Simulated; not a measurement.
ZrCu₅ in space group F-43m (No. 216; Zr on 4a, Cu on 4c, Cu on 16e) at seven volumes, LDA in a plane-wave PAW code, atoms relaxed in a fixed cubic cell at each. One row is withheld.

```tsv
V (Å³/atom)	P (GPa)
11.465	20.71
11.843	?
12.221	5.76
12.599	0.01
12.977	-4.84
13.355	-8.92
13.733	-12.34
```

Problem. Fit the shown pressures and predict the withheld one.

Solution. Third-order Birch–Murnaghan: P = (3/2)B₀(x^(7/2) − x^(5/2))[1 + (3/4)(B′ − 4)(x − 1)] with x = (V₀/V)^(2/3). Least squares on the six rows gives V₀ = 12.599 Å³/atom, B₀ = 175.6 GPa, B′ = 4.72. At V = 11.843, x = 1.0421 and P = 12.58 GPa. The run itself gave 12.59 GPa.

The workflow started from a Materials Project entry (that database holds measured and hypothetical structures alike); the Crystallography Open Database files this formula in space group No. 216, but the cells were not matched. Its standing as an ambient phase is unchecked. The LDA relaxation kept the symmetry of its start; its stability against distortions is not shown here. No spin polarisation was allowed.

Potentials: the later of the program's two PAW sets.
